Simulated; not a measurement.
According to PBE (plane waves, PAW), Ti3AlC in the anti-perovskite structure (Pm-3m) relaxes to a = 4.179 Å. Al has 12 nearest neighbours from 2.95 Å (cuboctahedral); C has 6 nearest neighbours from 2.09 Å (octahedral). Against the elements it lies at -0.60 eV/atom, with no fitted shifts.

Electronic character: metallic (no gap).

The bulk modulus is 153 GPa. The relaxed-ion elastic constants in GPa are C11 = 310, C12 = 74.4, C44 = 82.7. The elastic constants imply a Debye temperature near 647 K. The highest mode at Γ lies at 680 cm⁻¹. Bader charges are Ti +1.14, Al -1.14, C -2.28 e.

The first step of the workflow began from a Materials Project structure, measured or hypothetical; the Crystallography Open Database copy checked does not list it. Its standing as an ambient phase is unchecked. The PBE relaxation kept the symmetry of its start; of distortions, only those at the zone centre were tested. The run is not spin-polarised. As this level gives no gap, shear constants depend on the k-mesh and smearing (Fermi–Dirac, 0.1 eV here). As this level gives no gap, phonon frequencies hold no LO–TO term and depend on the k-mesh and smearing (Fermi–Dirac, 0.1 eV here). The references are the lowest solids computed at this level, not always the standard phases.

Potentials: the later of the program's two PAW sets.
